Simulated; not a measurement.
Ge3H2 as a free-standing sheet: computed properties

Ge3H2:
```yaml
crystal:
  lattice:
    - [4.06608, 0.00000, 0.00000]
    - [0.00000, 5.74467, 0.00000]
    - [0.00000, 0.00000, 39.00000]
  atoms:
    - { symbol: Ge, position: [0.75000, 0.87861, 0.44904] }
    - { symbol: Ge, position: [0.25000, 0.12139, 0.44904] }
    - { symbol: Ge, position: [0.25000, 0.37566, 0.50000] }
    - { symbol: Ge, position: [0.75000, 0.62434, 0.50000] }
    - { symbol: Ge, position: [0.75000, 0.87861, 0.55096] }
    - { symbol: Ge, position: [0.25000, 0.12139, 0.55096] }
    - { symbol: H, position: [0.75000, 0.72320, 0.41637] }
    - { symbol: H, position: [0.25000, 0.27680, 0.41637] }
    - { symbol: H, position: [0.75000, 0.72320, 0.58363] }
    - { symbol: H, position: [0.25000, 0.27680, 0.58363] }
```
Free-standing layer in the xy plane with vacuum along z and no interaction between images.

Method: plane-wave PAW PBE. Lattice and atoms are relaxed at this level; other levels are named.

**Structure**

- In-plane lattice: a = 4.066 Å, b = 5.745 Å
- Distance between the outermost nuclei: 6.52 Å

**Electronic structure**

Band gap: 1.08 eV (indirect)
Valence-band maximum: at Γ
Conduction-band minimum: at Y
Ionisation potential (Kohn–Sham): 4.60 eV
Electron affinity (Kohn–Sham): 3.52 eV
Electron effective mass, in the valley at Y: 0.089 along x, 0.28 along y (mₑ)
Hole effective mass, in the valley at Γ: 0.072 along x, 0.48 along y (mₑ)
Electron effective mass with spin–orbit coupling, in the valley at Y: 0.089 along x, 0.28 along y (mₑ)
Hole effective mass with spin–orbit coupling, in the valley at Γ: 0.072 along x, 0.48 along y (mₑ)
Gap with spin–orbit coupling: 1.07 eV

Space group Pmma (H-ended (110) sheet of 3 planes). The layer was typed in or built on a layer type; whether it exists free-standing was not checked. The PBE relaxation kept the symmetry of its start; its stability against distortions is not shown here. Spin–orbit coupling is left out wherever it is not named.

Potentials: the later of the program's two PAW sets.
